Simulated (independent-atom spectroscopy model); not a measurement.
Simulated: angle-resolved photoelectron peak ratio of a uniform film on a substrate, with effective attenuation lengths from TPP-2M inelastic mean free paths (nominal band gaps) corrected for elastic scattering by the single-scattering albedo, Dirac-Hartree-Slater cross sections, magic-angle geometry in the dipole approximation. Angles are from the surface normal. Film ZrN (6.25 g/cm³) on Si (2.33 g/cm³), photon energy 9251.7 eV, peaks Zr 2s (film) and Si 1s (substrate).

Attenuation lengths: 8.15 nm for the film peak in the film, 8.89 nm for the substrate peak in the film and 12.1 nm in the substrate.

Task: The model is R = R∞·[1 − exp(−d/(L_f cos θ))]/exp(−d/(L_s cos θ)), with L_f and L_s the lengths of the film and substrate peaks in the film, and R∞ = 1.203 the ratio of the two bulk signals. How thick is the film?

| emission angle (°) | film/substrate ratio |
| --- | --- |
| 0 | 15.0 |
| 10 | 15.7 |
| 20 | 17.9 |
| 30 | 22.9 |
| 40 | 34.3 |
| 45 | 45.8 |
| 50 | 66.5 |
| 55 | 109 |

Result: d = 23 nm. At normal emission 1 − exp(−d/L_f) = 0.941 and exp(−d/L_s) = 0.0753, which gives R ≈ 15.0.
